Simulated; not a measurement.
Question: Each is relaxed and computed with DFT-PBE, without spin–orbit coupling, in the unnamed program with PAW potentials. Which alone has a direct gap?
A) SnO2, P4_2/nmc (Sn on 2a, O on 4d)
B) SrO, rock salt
C) BeS, rock salt
D) SnTe, rock salt

Answer: D, SnTe, rock salt. SnTe: gap 0.05 eV (direct); SrO: gap 3.33 eV (indirect); BeS: gap 0.97 eV (indirect); SnO2: gap 0.78 eV (indirect). Constructed cells (a structure type filled with these elements, in neither database checked): SnO2, P4_2/nmc (Sn on 2a, O on 4d). Typed or built starts, not in the databases checked: BeS, rock salt. Not the usual ambient phase: BeS, rock salt (the usual one is zinc blende); SnO2, P4_2/nmc (Sn on 2a, O on 4d). All cells were relaxed under the symmetry of their starts (and spin orders); stability against distortions was not tested throughout. Scalar-relativistic: spin–orbit coupling is off unless named, which matters more the heavier the elements.

Potentials: the earlier of the program's two PAW sets.
